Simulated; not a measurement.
RbBr (rock salt, Fm-3m) under volume change, plane-wave PAW PBE, scaled uniformly.

```json
[
 {"V (Å³/atom)": "39.316", "E − E(relaxed) (meV/atom)": "15.6", "P (GPa)": "1.41", "gap on the k-mesh (eV)": "4.43"},
 {"V (Å³/atom)": "40.612", "E − E(relaxed) (meV/atom)": "6.5", "P (GPa)": "0.85", "gap on the k-mesh (eV)": "4.34"},
 {"V (Å³/atom)": "41.908", "E − E(relaxed) (meV/atom)": "1.5", "P (GPa)": "0.39", "gap on the k-mesh (eV)": "4.26"},
 {"V (Å³/atom)": "43.204", "E − E(relaxed) (meV/atom)": "0.0", "P (GPa)": "0.00", "gap on the k-mesh (eV)": "4.19"},
 {"V (Å³/atom)": "44.500", "E − E(relaxed) (meV/atom)": "1.4", "P (GPa)": "-0.33", "gap on the k-mesh (eV)": "4.12"},
 {"V (Å³/atom)": "45.796", "E − E(relaxed) (meV/atom)": "5.1", "P (GPa)": "-0.60", "gap on the k-mesh (eV)": "4.06"},
 {"V (Å³/atom)": "47.092", "E − E(relaxed) (meV/atom)": "10.9", "P (GPa)": "-0.83", "gap on the k-mesh (eV)": "4.00"}
]
```

### Question
What does a third-order Birch–Murnaghan fit give for V₀, B₀ and B′?

### Answer
V₀ = 43.20 Å³/atom, B₀ = 11.9 GPa, B′ = 4.9.

### Question
How does the gap respond to pressure near equilibrium?

### Answer
dE_g/d ln V ≈ -2.4 eV, so dE_g/dP = −(dE_g/d ln V)/B₀ ≈ 200 meV/GPa (for the gap sampled on this mesh).

The cell was relaxed with PBE under the symmetry of its start. Spin–orbit coupling is left out wherever it is not named.

Potentials: the later of the program's two PAW sets.
